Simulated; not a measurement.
Crystals of one structure type (rock salt) and one family of elements, relaxed and computed with PBE (plane waves, PAW).

```csv
crystal,V (Å³/atom),B₀ by P(V) fit (GPa)
WC,10.50,365
SiMo,15.66,173
SiW,15.87,?
GeMo,16.97,158
GeW,17.13,171
```

Question: Fit a straight line to ln B₀ against ln V and predict the withheld value.

Answer: Least squares on the 4 shown rows: ln B₀ = -1.67 × ln V + (9.813), with a scatter of 5 %. For SiW this gives 181. The run itself gave 188, within the scatter.

Constructed cells (a structure type filled with these elements, in neither database checked): SiMo, rock salt; SiW, rock salt; GeMo, rock salt; GeW, rock salt. Not the usual ambient phase: WC, rock salt. All cells were relaxed under the symmetry of their starts (and spin orders); stability against distortions was not tested throughout. Rows with no word on spin ran without spin polarisation. Scalar-relativistic: spin–orbit coupling is off unless named, which matters more the heavier the elements.

Potentials: the later of the program's two PAW sets.
